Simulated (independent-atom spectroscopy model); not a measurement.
## SrTb₂O₄: electron backscattering and penetration

Material: SrTb₂O₄, density 7.529 g/cm³ (from a DFT-relaxed cell). Monte Carlo simulation with 6000 electron tracks, free-atom Dirac elastic cross sections and the Joy-Luo stopping power; no straggling, secondaries or channelling.

Beam tilt 45° from the normal.

| beam (keV) | backscatter coefficient | mean exit energy / beam energy | depth holding 99 % of tracks (nm) | median deposition depth (nm) | radius holding 90 % of exits (nm) |
| --- | --- | --- | --- | --- | --- |
| 10 | 0.48 | 0.76 | 390 | 110 | 230 |
| 20 | 0.49 | 0.78 | 1200 | 320 | 680 |
| 50 | 0.51 | 0.79 | 5200 | 1500 | 2900 |

Run: 2.3 s of CPU time on 1 thread of Intel(R) Xeon(R) Processor @ 2.60GHz (shared host), peak memory 0.87 GiB.
